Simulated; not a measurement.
Si2Mo:
```cif
data_Mo2Si4
_chemical_formula_sum 'Si4 Mo2'
_space_group_name_H-M_alt 'I4/mmm'
_space_group_IT_number 139
_space_group_name_Hall '-I 4 2'
_cell_length_a 3.17436
_cell_length_b 3.17436
_cell_length_c 7.77797
_cell_angle_alpha 90.000
_cell_angle_beta 90.000
_cell_angle_gamma 90.000
loop_
_atom_site_label
_atom_site_type_symbol
_atom_site_symmetry_multiplicity
_atom_site_Wyckoff_symbol
_atom_site_fract_x
_atom_site_fract_y
_atom_site_fract_z
_atom_site_occupancy
Si1 Si 4 e 0.00000 0.00000 0.33522 1
Mo1 Mo 2 a 0.00000 0.00000 0.00000 1
```
(The calculation used a cell of 3 atoms; values per cell refer to that cell.)

This is the LDA-relaxed structure.

Question: All from DFT-LDA with PAW potentials, unless another level is named. Estimate the highest zone-centre frequency.

Answer: 439 cm⁻¹.

Question: Predict the bulk modulus (Birch–Murnaghan fit).

Answer: 225 GPa.

Symmetry was held in the LDA relaxation. The run is not spin-polarised. As this level gives no gap, phonon frequencies hold no LO–TO term and depend on the k-mesh and smearing (Fermi–Dirac, 0.1 eV here).

Potentials: the earlier of the program's two PAW sets. The files were generated under PBE; for other functionals the program regenerates the frozen cores, and for LDA and PBEsol the local potential too.
